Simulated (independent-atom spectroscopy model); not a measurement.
Model calculation of the angle-resolved photoelectron peak ratio of a uniform film on a substrate, with effective attenuation lengths from TPP-2M inelastic mean free paths (nominal band gaps) corrected for elastic scattering by the single-scattering albedo, Dirac-Hartree-Slater cross sections, magic-angle geometry in the dipole approximation. Angles are from the surface normal. Film Hf (12.07 g/cm³) on Al₂O₃ (3.95 g/cm³), photon energy 5414.7 eV, peaks Hf 3d5/2 (film) and Al 1s (substrate).

Attenuation lengths: 4.85 nm for the film peak in the film, 4.97 nm for the substrate peak in the film and 6.94 nm in the substrate.

Q: The model is R = R∞·[1 − exp(−d/(L_f cos θ))]/exp(−d/(L_s cos θ)), with L_f and L_s the lengths of the film and substrate peaks in the film, and R∞ = 2.585 the ratio of the two bulk signals. How thick is the film?

```csv
emission angle (°),film/substrate ratio
0,1.64
10,1.67
20,1.77
30,1.97
40,2.31
45,2.58
50,2.94
55,3.47
```

A: d = 2.4 nm. At normal emission 1 − exp(−d/L_f) = 0.390 and exp(−d/L_s) = 0.617, which gives R ≈ 1.64.
